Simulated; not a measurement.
# Calculated quadrupolar parameters for SiMo₃ under strain

The cell is a structure deposited in the COD, relaxed with PBE at fixed cell and then changed (z compressed by 2 %, ions relaxed).

```
Si Mo
1.0
     4.89300    0.00000    0.00000
     0.00000    4.89300    0.00000
     0.00000    0.00000    4.79514
Si Mo
2 6
Direct
  0.00000 0.00000 0.00000
  0.50000 0.50000 0.50000
  0.25000 0.00000 0.50000
  0.50000 0.75000 0.00000
  0.75000 0.00000 0.50000
  0.50000 0.25000 0.00000
  0.00000 0.50000 0.75000
  0.00000 0.50000 0.25000
```

Atom numbers follow the list; atoms alike are taken as one site, whose name carries the number of the first.

Computed with an electronic-structure code: DFT, PBE, plane waves and PAW, scalar-relativistic, 420 eV cutoff, Γ-centred 10×10×10 k-points, Fermi–Dirac smearing 0.05 eV.

C_Q = eQV_zz/h, which is 24.18 MHz for Q = 1 b and V_zz = 10²¹ V/m²; η = (V_xx − V_yy)/V_zz.

Mo-95: I = 5/2, Q = -22.00 mb. Q values from Pyykkö, Mol. Phys. 116, 1328 (2018).

| site | atoms (order as listed) | first shell | V_zz (10²¹ V/m²) | η | C_Q (MHz) |
| --- | --- | --- | --- | --- | --- |
| Si | 1, 2 | 12 Mo at 2.69–2.74 Å | -0.59 | 0.08 | – |
| Mo3 | 3, 4, 5, 6 | 10 Mo at 2.45–2.99 Å, 4 Si at 2.69–2.74 Å | 4.30 | 0.42 | -2.29 |
| Mo7 | 7, 8 | 10 Mo at 2.40–2.99 Å, 4 Si at 2.72 Å | 5.54 | 0.00 | -2.95 |

An axis of threefold or higher order runs through Mo7, so V_zz lies along it and η is zero.

Si has no stable isotope with a ground-state quadrupole moment in the table, so no C_Q is given.

With no gap above 0.1 eV, as in a metal, the gradients can converge slowly in k. Without spin–orbit coupling (the program notes it for Mo) the gradients can shift by some per cent, and by up to a factor of two, as the program warns. At this changed cell the PBE pressure is 8 GPa.

Cost: the run behind this (8 atoms in its input) took 53 s on one thread of Intel Xeon 6975P-C (Granite Rapids), with a peak memory of 0.94 GiB. Launch command: `dft run input.yaml --threads 1 --pin off --max-ram 3072MiB --backend cpu --events-out ev --progress --plain --runs-dir out`. The host was shared with other jobs. The program was a development build.
